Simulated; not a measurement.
B (bcc (W type), space group No. 229) at seven volumes, plane-wave PAW PBEsol, scaled uniformly. One row is withheld.

| V (Å³/atom) | P (GPa) |
|---|---|
| 5.514 | ? |
| 5.695 | 17.04 |
| 5.877 | 7.91 |
| 6.059 | 0.00 |
| 6.241 | -6.83 |
| 6.422 | -12.58 |
| 6.604 | -17.15 |

Q: Fit the shown pressures and predict the withheld one.

A: P = (3/2)B₀(x^(7/2) − x^(5/2))[1 + (3/4)(B′ − 4)(x − 1)] with x = (V₀/V)^(2/3). Least squares on the six rows gives V₀ = 6.057 Å³/atom, B₀ = 242 GPa, B′ = 4.44. At V = 5.514, x = 1.0646 and P = 28.02 GPa. The run itself gave 27.62 GPa.

Space group Im-3m (bcc (W type)). The cell is a constructed one: a structure type filled with these elements; neither database checked (COD, Materials Project) lists it. It is not the phase usual at ambient conditions (space group No. 166). The PBEsol relaxation kept the symmetry of its start. At this level the phase is mechanically unstable.

Potentials: the earlier of the program's two PAW sets. The files were generated under PBE; for other functionals the program regenerates the frozen cores, and for LDA and PBEsol the local potential too.
